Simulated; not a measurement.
## Polymorphs of NiWO4

The calculation used an electronic-structure code, DFT PBE, scalar-relativistic, plane waves, PAW. Settings: cutoff 420 eV, Γ-centred meshes spaced at most about 0.3 Å⁻¹, and about 0.25 Å⁻¹ or finer for metals (2π included), Gaussian smearing. Spin is collinear in cells that carry moments; the others ran without spin or lost their moments.

Energies over the elements count from the elements' standard structures at the same level (O₂ as a molecule), with no fitted energy shifts.

These are static total energies at zero pressure. Only the structures computed here compete, so a lower one can exist. Weakly bound directions are ill-defined at this level, which has no dispersion term (P-3m1), and this can change margins and order among such cells. These runs have no spin–orbit coupling, which can matter for W. Kohn–Sham gaps at this level usually fall short of measured ones. A magnetic state wasn't ruled out in cells without spin, among them P-3m1. No Hubbard U is applied to the 3d shell of Ni. Another magnetic order may lie lower.

Invented guesses were relaxed alike, and ends that match in structure, energy and magnetic state were merged. ΔE counts from the first row. Coordination counts O atoms around Ni and W (those within 1.25 times the shortest such distance or 1.15 times the sum of covalent radii; a plus sign parts nearer from farther groups).

```
#                                        reached from  type and space group  atoms  Å³/atom  coordination  ΔE (meV/atom)  gap on mesh (eV)           moments
1  a relaxed cell, shaken at random and relaxed again         Cmm2 (No. 35)      6     11.2   Ni 6, W 4+2              0              0.33  parallel, 1.5 μB
2                                  FeSbO4 type (Cmmm)         Cmmm (No. 65)     12     10.9     Ni 6, W 6             14              0.16   opposed, 1.4 μB
3                                         random cell       P-3m1 (No. 164)      6     12.9     Ni 6, W 6            468              0.00              none
```

The lowest: Space group Cmm2 (No. 35), orthorhombic, a = 6.315 Å, b = 6.855 Å, c = 3.100 Å. Ni has 6 O at 2.01–2.10 Å; W is surrounded by 4 O at 1.82–1.87 Å and 2 O at 2.28 Å; O on its first site has 1 W at 1.87 Å and 2 Ni at 2.01–2.07 Å; O on its second site is surrounded by 1 W at 1.82 Å, 1 Ni at 2.10 Å and 1 W at 2.28 Å. Its energy over the elements is −1.585 eV/atom. A negative formation energy is needed for stability but isn't enough: competing phases decide. The Crystallography Open Database (COD) lists this formula in space group No. 13, and no cell compared here matches those entries.

```cif
data_structure
_symmetry_space_group_name_H-M 'Cmm2'
_symmetry_Int_Tables_number 35
_cell_length_a 6.3150
_cell_length_b 6.8551
_cell_length_c 3.1004
_cell_angle_alpha 90.000
_cell_angle_beta 90.000
_cell_angle_gamma 90.000
_cell_volume 134.22
loop_
_atom_site_label
_atom_site_type_symbol
_atom_site_symmetry_multiplicity
_atom_site_Wyckoff_symbol
_atom_site_fract_x
_atom_site_fract_y
_atom_site_fract_z
_atom_site_occupancy
Ni1 Ni 2 a 0.00000 0.00000 0.51608 1
W1 W 2 b 0.50000 0.00000 0.90864 1
O1 O 4 d 0.79016 0.00000 0.02934 1
O2 O 4 e 0.50000 0.80621 0.50803 1
```

The second: Space group Cmmm (No. 65), orthorhombic, a = 6.445 Å, b = 6.750 Å, c = 2.996 Å. Ni is surrounded by 6 O at 2.01–2.09 Å; around W lie 6 O at 1.89–1.97 Å; around O on a site of symmetry 2mm lie 1 W at 1.89 Å and 2 Ni at 2.01 Å; O on a site of symmetry m2m is surrounded by 2 W at 1.97 Å and 1 Ni at 2.09 Å. Counting O atoms around Ni and W, the first has Ni 6, W 4+2 and the second has Ni 6, W 6. Cells relaxed within their symmetry can be saddle points. Some types were kept out of the candidates beforehand, so the set may lack a known form.
